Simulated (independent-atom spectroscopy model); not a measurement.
**CaMn₂As₂: electron backscattering and penetration**

Material: CaMn₂As₂, density 5.135 g/cm³ (from a DFT-relaxed cell). Simulated by single-scattering Monte Carlo in a thick homogeneous target (6000 tracks per energy, so values carry statistical noise): Dirac partial-wave elastic cross sections of free atoms and continuous slowing down by the Joy-Luo formula, without straggling or secondary electrons. Tracks are followed down to 3 % of the beam energy or 100 eV, whichever is larger.

Beam tilt 60° from the normal.

| beam (keV) | backscatter coefficient | mean exit energy / beam energy | depth holding 99 % of tracks (nm) | median deposition depth (nm) | radius holding 90 % of exits (nm) |
| --- | --- | --- | --- | --- | --- |
| 7 | 0.49 | 0.76 | 290 | 73 | 180 |
| 10 | 0.49 | 0.77 | 500 | 130 | 320 |
| 15 | 0.50 | 0.78 | 990 | 260 | 630 |

Run: 0.93 s of CPU time on 1 thread of Intel(R) Xeon(R) Processor @ 2.60GHz (shared host), peak memory 0.87 GiB.
